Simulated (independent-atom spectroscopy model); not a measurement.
**Gd₃Y: X-ray fluorescence**

Material: Gd₃Y, density 6.699 g/cm³ (from a DFT-relaxed cell). Calculated with the Sherman equation for a thick sample under monochromatic light: primary fluorescence only, ideal detector. Only a fixed set of main lines is modelled (Kα, Kβ; from Sc Lℓ, Lη, Lα, Lβ1-4,6,15, Lγ1-3; from Gd Mα and Mβ, which are rough), and Siegbahn partners within 80 eV are merged at their weighted mean. Lines under 1 keV or 0.3 % are left out.

Conditions: 15 keV photons, incidence 30°, take-off 60° from the surface.

| energy (keV) | assignment | relative intensity | depth (μm) |
| --- | --- | --- | --- |
| 1.185 | Gd Mα1,2 | 0.97 | 0.66 |
| 5.362 | Gd Lℓ | 3.4 | 2.8 |
| 6.050 | Gd Lη | 1.7 | 3.5 |
| 6.054 | Gd Lα1,2 | 100.0 | 3.5 |
| 6.687 | Gd Lβ4 | 14.0 | 4.0 |
| 6.713 | Gd Lβ1 | 71.5 | 4.0 |
| 6.832 | Gd Lβ3 | 20.6 | 4.1 |
| 6.867 | Gd Lβ6 | 1.2 | 4.2 |
| 7.102 | Gd Lβ2,15 | 21.4 | 4.4 |
| 7.790 | Gd Lγ1 | 9.3 | 3.0 |
| 8.098 | Gd Lγ2,3 | 5.4 | 2.6 |

The depth is the 1/e sampling depth of each line in this geometry.

No peak is listed for Y: its lines are not excited, lie outside the range or fall under the cut.
